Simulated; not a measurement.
Cs$_{2}$SnI$_{6}$ in space group Fm-3m (No. 225; I on 24e, Cs on 8c, Sn on 4a), r²SCAN (plane waves, PAW). The conduction-band minimum lies at Γ, with 1 equivalent valley. Second derivatives d²E/dk² of the lowest band at one valley (eV·Å²), along Cartesian directions:

```csv
direction,d²E/dk²
[100],30.16
[010],30.16
[001],30.16
[110],30.15
[101],30.15
[011],30.15
```

Q: Find the principal effective masses, the density-of-states mass and the conductivity mass.

A: Off-diagonal terms follow from H_xy = H[110] − (H_xx + H_yy)/2, and m*/mₑ = 7.620 eV·Å² over each eigenvalue: 0.25, 0.25, 0.25. One valley's DOS mass (m₁m₂m₃)^(1/3) = 0.25, conductivity mass 3/(Σ 1/mᵢ) = 0.25 mₑ.

Q: What effective density of states Nc follows at 300 K for parabolic valleys?

A: Nc = 2.509e19 × 1 × (0.25)^(3/2) ≈ 3.1e18 cm⁻³.

Symmetry was held in the r²SCAN relaxation; of distortions, only those at the zone centre were tested. Spin–orbit coupling is left out wherever it is not named.

Potentials: the later of the program's two PAW sets.

Edges and masses are those of Kohn–Sham bands, whose gap is no quasiparticle gap.
